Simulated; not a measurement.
## Computed frozen-phonon scan: PtAs2 (space group Pa-3)

PtAs2 (space group Pa-3)

```yaml
crystal:
  lattice:
    - [6.05844, 0.00000, 0.00000]
    - [0.00000, 6.05844, 0.00000]
    - [0.00000, 0.00000, 6.05844]
  atoms:
    - { symbol: As, position: [0.38339, 0.38339, 0.38339] }
    - { symbol: As, position: [0.61661, 0.61661, 0.61661] }
    - { symbol: As, position: [0.11661, 0.61661, 0.88339] }
    - { symbol: As, position: [0.88339, 0.38339, 0.11661] }
    - { symbol: As, position: [0.88339, 0.11661, 0.61661] }
    - { symbol: As, position: [0.11661, 0.88339, 0.38339] }
    - { symbol: As, position: [0.61661, 0.88339, 0.11661] }
    - { symbol: As, position: [0.38339, 0.11661, 0.88339] }
    - { symbol: Pt, position: [0.00000, 0.00000, 0.00000] }
    - { symbol: Pt, position: [0.50000, 0.00000, 0.50000] }
    - { symbol: Pt, position: [0.50000, 0.50000, 0.00000] }
    - { symbol: Pt, position: [0.00000, 0.50000, 0.50000] }
```

The atoms are displaced by Q × the pattern below (from a DFPT mode at Γ, largest move 1; Q in Å), at fixed cell. It is one choice among 3 degenerate patterns.

```json
[
 {"atom": "As1", "x": "-0.550", "y": "-0.504", "z": "0.666"},
 {"atom": "As2", "x": "0.550", "y": "0.504", "z": "-0.666"},
 {"atom": "As3", "x": "-0.550", "y": "-0.504", "z": "-0.666"},
 {"atom": "As4", "x": "0.550", "y": "0.504", "z": "0.666"},
 {"atom": "As5", "x": "-0.550", "y": "0.504", "z": "-0.666"},
 {"atom": "As6", "x": "0.550", "y": "-0.504", "z": "0.666"},
 {"atom": "As7", "x": "-0.550", "y": "0.504", "z": "0.666"},
 {"atom": "As8", "x": "0.550", "y": "-0.504", "z": "-0.666"}
]
```

Atoms not listed stay in place.

Level of theory: PBE (plane waves to 420 eV, PAW, scalar-relativistic). k mesh 5×5×5 (Γ-centred), Fermi-Dirac smearing 0.05 eV. Energies are smeared free energies. Compression counts positive. PtAs2 is run without spin polarisation. PtAs2 was relaxed with its symmetry unable to fall. Spin-orbit coupling is left out, though Pt is heavy. The zero of ΔE is the undisplaced structure.

```json
[
 {"Q (Å)": "-0.100", "ΔE (meV/cell)": "653", "−dE/dQ from forces (eV/Å)": "13.054", "P (GPa)": "1.13"},
 {"Q (Å)": "-0.083", "ΔE (meV/cell)": "454", "−dE/dQ from forces (eV/Å)": "10.882", "P (GPa)": "0.78"},
 {"Q (Å)": "-0.067", "ΔE (meV/cell)": "290", "−dE/dQ from forces (eV/Å)": "8.708", "P (GPa)": "0.50"},
 {"Q (Å)": "-0.050", "ΔE (meV/cell)": "163", "−dE/dQ from forces (eV/Å)": "6.532", "P (GPa)": "0.28"},
 {"Q (Å)": "-0.033", "ΔE (meV/cell)": "73", "−dE/dQ from forces (eV/Å)": "4.355", "P (GPa)": "0.12"},
 {"Q (Å)": "-0.017", "ΔE (meV/cell)": "18", "−dE/dQ from forces (eV/Å)": "2.178", "P (GPa)": "0.03"},
 {"Q (Å)": "0.000", "ΔE (meV/cell)": "0", "−dE/dQ from forces (eV/Å)": "0.000", "P (GPa)": "-0.01"},
 {"Q (Å)": "0.017", "ΔE (meV/cell)": "18", "−dE/dQ from forces (eV/Å)": "-2.178", "P (GPa)": "0.03"},
 {"Q (Å)": "0.033", "ΔE (meV/cell)": "73", "−dE/dQ from forces (eV/Å)": "-4.355", "P (GPa)": "0.12"},
 {"Q (Å)": "0.050", "ΔE (meV/cell)": "163", "−dE/dQ from forces (eV/Å)": "-6.532", "P (GPa)": "0.28"},
 {"Q (Å)": "0.067", "ΔE (meV/cell)": "290", "−dE/dQ from forces (eV/Å)": "-8.708", "P (GPa)": "0.50"},
 {"Q (Å)": "0.083", "ΔE (meV/cell)": "454", "−dE/dQ from forces (eV/Å)": "-10.882", "P (GPa)": "0.78"},
 {"Q (Å)": "0.100", "ΔE (meV/cell)": "653", "−dE/dQ from forces (eV/Å)": "-13.054", "P (GPa)": "1.13"}
]
```

Read from the data:

Energy at Q = 0.100 Å: 653 meV/cell
Space group of the distorted cell: P2_1/c (No. 14), lowered from Pa-3
Symmetry of the curve: even: the same for both signs
Shape of the curve: a single well with its minimum at or next to zero displacement
Harmonic wavenumber from the curvature (finite differences): 243 cm⁻¹

(For displaced atoms, the force is minus the slope of the energy, and its curvature is a force constant, which sets phonon frequencies.)
